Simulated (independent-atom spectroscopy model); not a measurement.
Calculated: specular X-ray reflectivity by Parratt recursion with Névot-Croce roughness and Henke factors; no beam divergence or background; θ is the grazing angle of incidence, not 2θ. Photon energy 10000 eV (λ = 1.2398 Å).

Question: A film of Sn lies on SrTiO₃ (density 5.12 g/cm³, roughness 0.38 nm). What thickness, density and surface roughness give this curve?

```
θ (°)  log₁₀ R
 0.07    -0.02
 0.09    -0.02
 0.11    -0.03
 0.13    -0.04
 0.15    -0.04
 0.17    -0.05
 0.19    -0.06
 0.21    -0.08
 0.23    -0.09
 0.25    -0.13
 0.27    -0.20
 0.29    -0.45
 0.31    -0.86
 0.33    -0.94
 0.35    -1.27
 0.37    -1.51
 0.39    -1.46
 0.41    -1.59
 0.43    -1.91
 0.45    -2.06
 0.47    -1.97
 0.49    -2.01
 0.51    -2.25
 0.53    -2.53
 0.55    -2.50
 0.57    -2.40
 0.59    -2.48
 0.61    -2.74
 0.63    -3.01
 0.65    -2.92
 0.67    -2.80
 0.69    -2.87
 0.71    -3.13
 0.73    -3.43
 0.75    -3.34
 0.77    -3.18
 0.79    -3.21
 0.81    -3.44
 0.83    -3.81
 0.85    -3.80
 0.87    -3.57
 0.89    -3.53
 0.91    -3.71
 0.93    -4.11
 0.95    -4.28
 0.97    -3.99
 0.99    -3.86
 1.01    -3.97
 1.03    -4.32
 1.05    -4.76
```

Answer: The curve was made with thickness 31.7 nm, density 6.95 g/cm³ and roughness 0.78 nm. In a fit the fringe spacing fixes the thickness, the fringe contrast, and the critical angle where the film's is the higher one, the density, and the decay at high angle the roughness. Three successive clear minima on this grid, from 0.73° to 0.95°, give λ/(2Δsin θ) ≈ 32 nm without a refraction correction.
